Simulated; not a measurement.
Structure relaxation, FeCo

The start is a generated cell, FeCo built in the AFLOW prototype AB_cI16_199_a_a (B_a). The structure is fully relaxed (lattice and positions, P = 0) with PBE (plane waves to 420 eV, PAW, scalar-relativistic). The first steps use a coarse 9×9×9 k-mesh.

The start:
```
FeCo
1.0
   -2.58361     2.58361     2.58361
    2.58361    -2.58361     2.58361
    2.58361     2.58361    -2.58361
Co Fe
4 4
Direct
  0.91200   0.91200   0.91200
  0.50000   0.00000   0.58800
  0.00000   0.58800   0.50000
  0.58800   0.50000   0.00000
  0.43060   0.43060   0.43060
  0.50000   0.00000   0.06940
  0.00000   0.06940   0.50000
  0.06940   0.50000   0.00000
```
Spin-polarised start, with parallel moments on Co, Fe.

Task: Does the structure survive the relaxation? Give the final space group.

Result: The space group goes from I2₁3 (No. 199) to Pm-3m (No. 221); the end is CsCl type, with 2 atoms in the primitive magnetic cell.

Task: How does the volume per atom move from start to end?

Result: +33.5 %, from 8.62 to 11.51 Å³/atom.

Task: How do the shortest distances between atoms change?

Result: The closest pairs of elements (up to four, under 3.6 Å), start → end: Co–Fe 2.15 → 2.46 Å; Co–Co 2.18 → 2.84 Å; Fe–Fe 2.25 → 2.84 Å.

Task: What magnetic moments remain?

Result: Net 2.27 μB/atom, ferromagnetic.

Task: Write out the relaxed structure.

Result: 
```cif
data_CoFe
_chemical_formula_sum 'Co1 Fe1'
_space_group_name_H-M_alt 'Pm-3m'
_space_group_IT_number 221
_space_group_name_Hall '-P 4 2 3'
_cell_length_a 2.84500
_cell_length_b 2.84500
_cell_length_c 2.84500
_cell_angle_alpha 90.000
_cell_angle_beta 90.000
_cell_angle_gamma 90.000
loop_
_atom_site_label
_atom_site_type_symbol
_atom_site_symmetry_multiplicity
_atom_site_Wyckoff_symbol
_atom_site_fract_x
_atom_site_fract_y
_atom_site_fract_z
_atom_site_occupancy
Co1 Co 1 a 0.00000 0.00000 0.00000 1
Fe1 Fe 1 b 0.50000 0.50000 0.50000 1
```

Final values are on a 16×16×16 k-mesh of the relaxed cell. Spin state reached: ferromagnetic (net 2.27 μB/atom), from parallel starting moments; other spin orders were not run from this start.

The run could not lose the symmetry of its start.
